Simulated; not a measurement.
input.yaml

```yaml
crystal:
  lattice:
    - [5.1483319336, 0.0, 0.0]
    - [-2.5741659668, 4.4585862416, 0.0]
    - [0.0, 0.0, 8.2038238577]
  atoms:
    - { symbol: Sr, position: [0.0, 0.0, 0.25] }
    - { symbol: Sr, position: [0.0, 0.0, 0.75] }
    - { symbol: Tl, position: [0.3333333333, 0.6666666667, 0.4522963779] }
    - { symbol: Tl, position: [0.6666666667, 0.3333333333, 0.9522963779] }
    - { symbol: Tl, position: [0.3333333333, 0.6666666667, 0.0477036221] }
    - { symbol: Tl, position: [0.6666666667, 0.3333333333, 0.5477036221] }
basis:
  ecutwfc: 420
kpoints:
  mp_grid: { grid: [12, 12, 6] }
hamiltonian:
  xc: pbesol
scf:
  occupations: { method: gaussian, width: 0.1 }
output:
  forces: true
  stress: true
  eigenvalues: true
  write_density: true
  write_potential: true
  elf: true
  volumetric_format: npy
relax:
  adjacent_minimum: "off"
  f_tol: 0.01
  max_steps: 30
  cell: { stress_tol: 0.1, fix: [volume] }
```

Run as
```bash
dft run input.yaml --threads 1 --pin off --max-ram 2560MiB --backend cpu --events-out ev --progress --plain --runs-dir out
```

Level of theory: DFT PBEsol, scalar-relativistic, plane waves, PAW.

Abridged output:

```
Pseudopotentials: kind: paw
Pseudopotential: Sr, paw, valence charge 10, recommended cutoff 420 eV (normal)
Pseudopotential: Tl, paw, valence charge 13, recommended cutoff 420 eV (normal)
Functional definition: PBEsol
Crystal: 6 atoms, lattice volume = 188.313 Å³
Basis set: ecut = 420 eV, 3681 PW (Γ), exchange–correlation on 72×72×120 points (8 copies of the dense FFT grid, shifted against one another)
Bands: 44, of which v1, the nominal top of the filled ones, is band 36 counted from 1 (35 counted from 0)
Symmetry: 24 space group operations
Space group: P63/mmc (ITA 194), of the structure as read, at distance tolerance 5.7e-5 Å
k-points: 76 of 864
Initial density: superposition of atomic densities (neutral atoms: chi_scale 0, normalization atom), corrected by the library's trained network
Initial wavefunctions: pseudopotential atomic-orbital guess
Functional: x = pbesol(κ = 0.804, μ = 0.12345679), c = pbesol(β = 0.046)
SCF iter   1: F=—  HF=-52169.545746 eV  |F-HF|=—  |Δ(HF+E_count)|=         —  Δρ=2.01e-3  dr2=7.59e-3  ethr=1.77e-3  ⟨swp⟩=10.8  Hψ=18075  notcnv=0
SCF iter   2: F=—  HF=-52169.545471 eV  |F-HF|=—  |Δ(HF+E_count)|=   2.75e-4  Δρ=9.74e-4  dr2=2.44e-3  ethr=1.05e-5  ⟨swp⟩=2.2  Hψ=6469  notcnv=0  defer=2
SCF iter   3: F=—  HF=-52169.544990 eV  |F-HF|=—  |Δ(HF+E_count)|=   4.81e-4  Δρ=2.82e-4  dr2=2.42e-4  ethr=3.39e-6  ⟨swp⟩=2.0  Hψ=5192  notcnv=0  defer=2
SCF iter   4: F=—  HF=-52169.544970 eV  |F-HF|=—  |Δ(HF+E_count)|=   2.04e-5  Δρ=7.90e-5  dr2=3.29e-5  ethr=3.36e-7  ⟨swp⟩=2.1  Hψ=5620  notcnv=0  defer=2
SCF iter   5: F=—  HF=-52169.544867 eV  |F-HF|=—  |Δ(HF+E_count)|=   1.03e-4  Δρ=3.72e-5  dr2=5.99e-6  ethr=4.57e-8  ⟨swp⟩=2.0  Hψ=3797  notcnv=0  defer=2
SCF iter   6: F=—  HF=-52169.544865 eV  |F-HF|=—  |Δ(HF+E_count)|=   1.23e-6  Δρ=1.02e-5  dr2=4.37e-7  ethr=8.33e-9  ⟨swp⟩=2.1  Hψ=4174  notcnv=0  defer=2
SCF iter   7: F=-52169.544865 eV  HF=-52169.544865 eV  |F-HF|=4.47e-9  |Δ(HF+E_count)|=   9.66e-8  Δρ=2.20e-6  dr2=1.10e-8  ethr=1.39e-10  ⟨swp⟩=15.6  Hψ=27999  notcnv=0
SCF 1 converged in 7 iterations: F = -52169.544865 eV  dr2 = 1.10e-8
relax step   1: F+E_penalty+E_count = -52169.54486517 eV  Δ(F+E_penalty+E_count) = +0.000e0 eV  max|allowed force component| = 8.086e-3 eV/Å  Δτ_max = 0.0000 Å  P = -0.958 GPa  Ω = 188.313 Å³  fix = [volume]  reactions: volume -0.958 GPa (7 SCF iters, dr2 threshold 1.00e-7 eV, accepted)
Basis set: ecut = 420 eV, 3693 PW (Γ), exchange–correlation on 72×72×120 points (8 copies of the dense FFT grid, shifted against one another)
Initial density: handed on by an earlier stage of this run
Initial wavefunctions: those handed on with the density
SCF iter   1: F=—  HF=-52169.545845 eV  |F-HF|=—  |Δ(HF+E_count)|=         —  Δρ=2.02e-4  dr2=4.92e-5  ethr=6.29e-7  ⟨swp⟩=3.1  Hψ=18568  notcnv=0
SCF iter   2: F=—  HF=-52169.545742 eV  |F-HF|=—  |Δ(HF+E_count)|=   1.02e-4  Δρ=1.21e-4  dr2=2.13e-5  ethr=6.84e-8  ⟨swp⟩=1.0  Hψ=3358  notcnv=0
SCF iter   3: F=—  HF=-52169.545743 eV  |F-HF|=—  |Δ(HF+E_count)|=   5.96e-7  Δρ=2.14e-5  dr2=2.06e-6  ethr=2.95e-8  ⟨swp⟩=2.0  Hψ=6050  notcnv=0
SCF iter   4: F=—  HF=-52169.545743 eV  |F-HF|=—  |Δ(HF+E_count)|=   5.92e-8  Δρ=8.18e-6  dr2=3.31e-7  ethr=2.87e-9  ⟨swp⟩=2.0  Hψ=3628  notcnv=0
SCF iter   5: F=-52169.545743 eV  HF=-52169.545743 eV  |F-HF|=3.93e-10  |Δ(HF+E_count)|=   4.31e-8  Δρ=2.26e-6  dr2=1.22e-8  ethr=1.37e-10  ⟨swp⟩=10.9  Hψ=24607  notcnv=0
SCF 2 converged in 5 iterations: F = -52169.545743 eV  dr2 = 1.22e-8
relax step   2: F+E_penalty+E_count = -52169.54574296 eV  Δ(F+E_penalty+E_count) = -8.778e-4 eV  max|allowed force component| = 4.317e-3 eV/Å  Δτ_max = 0.0046 Å  P = -0.916 GPa  Ω = 188.313 Å³  energy of the carried Pulay correction = +1.644e-6 eV  fix = [volume]  reactions: volume -0.916 GPa (5 SCF iters, dr2 threshold 9.89e-8 eV, accepted)
Initial wavefunctions: pseudopotential atomic-orbital guess (no wavefunctions were taken with the density)
SCF iter   1: F=—  HF=-52169.545845 eV  |F-HF|=—  |Δ(HF+E_count)|=         —  Δρ=6.66e-6  dr2=1.93e-8  ethr=5.15e-7  ⟨swp⟩=3.5  Hψ=27383  notcnv=0
SCF iter   2: F=—  HF=-52169.545746 eV  |F-HF|=—  |Δ(HF+E_count)|=   9.92e-5  Δρ=3.58e-6  dr2=9.08e-9  ethr=2.68e-11  ⟨swp⟩=3.9  Hψ=9809  notcnv=0
SCF iter   3: F=—  HF=-52169.545746 eV  |F-HF|=—  |Δ(HF+E_count)|=   2.17e-8  Δρ=6.57e-7  dr2=1.55e-9  ethr=1.26e-11  ⟨swp⟩=2.8  Hψ=5662  notcnv=0
SCF iter   4: F=—  HF=-52169.545746 eV  |F-HF|=—  |Δ(HF+E_count)|=  1.60e-10  Δρ=3.63e-7  dr2=3.16e-10  ethr=2.15e-12  ⟨swp⟩=2.1  Hψ=4658  notcnv=0
SCF iter   5: F=-52169.545746 eV  HF=-52169.545746 eV  |F-HF|=7.28e-12  |Δ(HF+E_count)|=  6.55e-11  Δρ=7.37e-8  dr2=2.04e-11  ethr=1.00e-12  ⟨swp⟩=9.3  Hψ=18975  notcnv=0
SCF 3 converged in 5 iterations: F = -52169.545746 eV  dr2 = 2.04e-11
SCF converged after 5 iterations
Free energy (F): -52169.545746 eV
Harris-Foulkes:  -52169.545746 eV  (|F-HF|=7.28e-12)
Internal energy: -52169.539029 eV  (E = F + TS)
E sigma→0 (E₀):  -52169.542388 eV
Entropy (-TS):   -0.006716 eV (-1.119 meV/atom)
Fermi energy:    9.431287 eV
--- Per-component energies (eV) ---
  E_band       = -204.514976
  E_kinetic    = 1828.730791
  E_local      = -5216.785397  (includes V_loc(G=0)·N_el)
  E_nonlocal   = 1680.274606
  E_hartree    = 1790.713066
  E_xc         = -1256.929345
  E_vxc        = -890.964007  (∫ρ·V_xc dr)
  E_paw        = -45364.654361  (= ΣΔE_a)
  E_vpaw       = -1187.197182  (= ΣTr[D̂ρ^β])
  E_aug_tail   = 0.000134  (compensation charges beyond the density's cutoff)
  E_ewald      = -5631.310278
  E_core_change = 0.421755  (= ΣΔE_core)
  E_smearing   = -0.006716  (= −TS)
--- Forces (eV/Å), atoms counted from 1 ---
  atom   1  Sr     0.00000000     0.00000000     0.00000000
  atom   2  Sr     0.00000000     0.00000000     0.00000000
  atom   3  Tl     0.00000000     0.00000000     0.00431127
  atom   4  Tl     0.00000000     0.00000000     0.00431127
  atom   5  Tl     0.00000000     0.00000000    -0.00431127
  atom   6  Tl     0.00000000     0.00000000    -0.00431127
--- Stress (GPa, compression-positive) ---
       -0.934617       0.000000       0.000000
        0.000000      -0.934617       0.000000
        0.000000       0.000000      -0.877668
  P = ⅓ Tr σ = -0.9156 GPa (-9.156 kbar)
--- Band table (eV; the first three rows and the last of 76) ---
  k-point 0: bands = ["-26.5245", "-26.5161", "-8.6933", "-8.5761", "-8.5761", "-8.5561", "-8.5561", "-8.5115", "-2.4200", "-2.4200", "-2.3977", "-2.3977", "-2.3778", "-2.3657", "-2.3657", "-2.2681", "-2.2681", "-2.1830", "-2.1101", "-1.9132", "-1.9132", "-1.9032", "-1.9032", "-1.8620", "-1.8620", "-1.8263", "-1.8069", "-1.8069", "0.2758", "1.7821", "4.3658", "7.3901", "8.2384", "8.4947", "8.4947", "9.9275", "10.4047", "10.4047", "10.6478", "10.6478", "11.2390", "11.2390", "11.7916", "12.0012"]
  k-point 1: bands = ["-26.5239", "-26.5166", "-8.6814", "-8.5748", "-8.5748", "-8.5574", "-8.5574", "-8.5240", "-2.4195", "-2.4195", "-2.4023", "-2.4023", "-2.3693", "-2.3562", "-2.3562", "-2.2738", "-2.2738", "-2.2154", "-2.0722", "-1.9132", "-1.9132", "-1.9054", "-1.9054", "-1.8567", "-1.8567", "-1.8414", "-1.8098", "-1.8098", "0.3438", "1.6085", "4.6198", "7.1720", "8.3254", "8.5662", "8.5662", "9.9336", "10.0784", "10.0784", "10.7058", "10.7058", "11.3975", "11.4316", "11.4316", "12.1594"]
  k-point 2: bands = ["-26.5224", "-26.5182", "-8.6489", "-8.5711", "-8.5711", "-8.5611", "-8.5611", "-8.5580", "-2.4178", "-2.4178", "-2.4093", "-2.4093", "-2.3452", "-2.3358", "-2.3358", "-2.2897", "-2.2897", "-2.2639", "-2.0084", "-1.9128", "-1.9128", "-1.9091", "-1.9091", "-1.8830", "-1.8444", "-1.8444", "-1.8181", "-1.8181", "0.5418", "1.2363", "5.2198", "6.6333", "8.5913", "8.7776", "8.7776", "9.5691", "9.5691", "9.6056", "10.8737", "10.8737", "11.3098", "11.3947", "11.3947", "12.6411"]
  k-point 75: bands = ["-26.5194", "-26.5194", "-8.5956", "-8.5956", "-8.5891", "-8.5891", "-8.5850", "-8.5850", "-2.5842", "-2.5842", "-2.4237", "-2.4237", "-2.3796", "-2.3796", "-2.2120", "-2.2120", "-2.1408", "-2.1408", "-2.0962", "-2.0962", "-1.9709", "-1.9709", "-1.9292", "-1.9292", "-1.7583", "-1.7583", "-1.6531", "-1.6531", "2.5057", "2.5057", "3.2772", "3.2772", "6.9898", "6.9898", "8.7094", "8.7094", "10.2326", "10.2326", "11.9014", "11.9014", "12.0211", "12.0211", "12.8450", "12.8450"]
--- Relaxed structure (2 steps of the walk, 2 accepted, 1 SCFs on fresh bases) ---
  F+E_penalty+E_count = -52169.54574563 eV   max|allowed force component| = 4.311e-3 eV/Å   (the final SCF, on the basis selected at the relaxed cell)
  cell:  # Å, volume = 188.3129 Å³
    - [5.13794202, 0.0, 0.0]
    - [-2.56897101, 4.44958831, 0.0]
    - [0.0, 0.0, 8.23703684]
  atoms:
    - { symbol: Sr, position: [0.0, 0.0, 0.25000000] }
    - { symbol: Sr, position: [0.0, 0.0, 0.75] }
    - { symbol: Tl, position: [0.33333333, 0.66666666, 0.45173693] }
    - { symbol: Tl, position: [0.66666666, 0.33333333, 0.95173693] }
    - { symbol: Tl, position: [0.33333333, 0.66666666, 0.04826306] }
    - { symbol: Tl, position: [0.66666666, 0.33333333, 0.54826306] }
```

The relaxation met its thresholds.

The run took 120 s on 1 thread of AMD EPYC 7R43 64-Core Processor (Zen 3), on a shared host, peak memory 0.78 GiB.

Spin–orbit coupling is left out, which can shift energies with elements as heavy as these.